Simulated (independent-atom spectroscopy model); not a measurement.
Model calculation of the refractive index n = 1 − δ + i β from Henke atomic scattering factors, independent atoms; the tables cover 30 eV to 30 keV.

The intended calculation: Li₃Cr₂P₂C₂O₁₄, density 2.688 g/cm³, photon energy 6930.3 eV.

Q: This was typed. What does the program do?

```yaml
formula: Li3Cr2P2C2O14
density: 2.688   # g/cm3
photon_energy: 60000   # eV
```

A: It refuses the input: photon energy outside the tables. The typed 60000 eV is above 30 keV. The sound input gives δ = 1.126e-05 and β = 4.272e-07.
